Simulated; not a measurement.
BaTiO3:
```xyz
5
Lattice="2.8403 1.6399 2.3313 -2.8403 1.6399 2.3313 0.0000 -3.2797 2.3313" Properties=species:S:1:pos:R:3 pbc="T T T"
Ba     0.0000     0.0000     0.0087
Ti     0.0000     0.0000     3.5997
O     -1.3930     0.8042     4.5581
O      0.0000    -1.6085     4.5581
O      1.3930     0.8042     4.5581
```

Relaxed with r²SCAN. Special points in fractions of this cell's reciprocal vectors: Γ (0.000, 0.000, 0.000); T (0.500, 0.500, 0.500); H2 (0.503, 0.497, 0.500); H0 (0.500, -0.497, 0.497); L (0.500, 0.000, 0.000); S0 (0.498, -0.498, 0.000); S2 (0.502, 0.000, 0.498); F (0.500, 0.000, 0.500).

### Question
List the band energies nearest the valence-band maximum at these points for r²SCAN with spin–orbit coupling (plane waves, PAW).

### Answer
In eV from the valence-band maximum; about four levels below and three above (degenerate sets whole), none deeper than 8.9 eV; points with the same levels are listed once.

| k | below | above |
|---|---|---|
| Γ | -0.43 -0.43 -0.38 -0.38 | 2.86 2.86 2.87 2.87 |
| T | -0.02 -0.02 0.00 0.00 | 4.67 4.67 4.84 4.84 |
| L | -0.97 -0.97 -0.84 -0.84 | 3.01 3.01 4.15 4.15 |
| S0 | -0.78 -0.78 -0.06 -0.06 | 4.23 4.23 4.25 4.25 |

Space group R3m. This is a known low-temperature phase of the composition, computed here at zero pressure and temperature. The r²SCAN relaxation kept the symmetry of its start; of distortions, only those at the zone centre were tested. The run is not spin-polarised.

Potentials: the earlier of the program's two PAW sets. The files were generated under PBE; for other functionals the program regenerates the frozen cores, and for LDA and PBEsol the local potential too.
